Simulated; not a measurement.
An input:

Input:
```yaml
crystal:
  lattice:
    - [2.2584728422, 0.0, 0.0]
    - [-1.1292364211, 1.9558948551, 0.0]
    - [0.0, 0.0, 3.5492710561]
  atoms:
    - { symbol: Be, position: [0.3333333333, 0.6666666667, 0.75] }
    - { symbol: Be, position: [0.6666666667, 0.3333333333, 0.25] }
kpoints:
  mp_grid: { grid: [21, 21, 12] }
basis: { xc_grid: 2 }
hamiltonian:
  xc: pbesol
  pseudopotentials: { kind: paw }
scf:
  occupations: { method: gaussian, width: 0.1 }
relax:
  f_tol: 0.002
  max_steps: 60
  cell: { stress_tol: 0.03 }
output: { eigenvalues: true }
```

How many symmetry operations and irreducible k-points will the run report?

24 operations, 336 of 5292 k-points.

With a cutoff of 420 eV, how many plane waves at Γ?

311.

It took about 13 core-seconds (a rough figure) on shared server cores.

Space group P6_3/mmc (hcp (Mg type)). Symmetry was held in the PBEsol relaxation.

Potentials: the later of the program's two PAW sets.

The program is a plane-wave DFT code.
